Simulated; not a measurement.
ScSi:
```
ScSi
1.0
    1.97578    -4.91068     0.00000
    1.97578     4.91068     0.00000
    0.00000     0.00000     3.63593
Sc Si
2 2
Direct
  0.13906   0.86094   0.75000
  0.86094   0.13906   0.25000
  0.41841   0.58159   0.75000
  0.58159   0.41841   0.25000
```

Relaxed with PBEsol.

Decompose the optical modes at the zone centre into irreducible representations, and say which are infrared and Raman allowed.

Point group mmm: Γ_opt = 2Ag + 2B1g + B1u + B2u + 2B3g + B3u. Infrared: B1u, B2u, B3u. Raman: Ag, B1g, B3g.

Assign frequencies (DFPT, the unnamed program at the PBEsol level (PAW)).

B1g 189, B3g 215, Ag 225, B2u 289, B1u 310, B1g 329, B3u 350, Ag 388, B3g 399 cm⁻¹.

Subscripts of B labels follow the axes of the standard setting.

Space group Cmcm. The first step of the workflow began from a Materials Project structure, measured or hypothetical; the Crystallography Open Database copy checked does not list it. Its standing as an ambient phase is unchecked. The cell was relaxed with PBEsol under the symmetry of its start; its stability against distortions is not shown here. The run is not spin-polarised. As this level gives no gap, phonon frequencies hold no LO–TO term and depend on the k-mesh and smearing (Fermi–Dirac, 0.1 eV here).

Potentials: the earlier of the program's two PAW sets. The files were generated under PBE; for other functionals the program regenerates the frozen cores, and for LDA and PBEsol the local potential too.
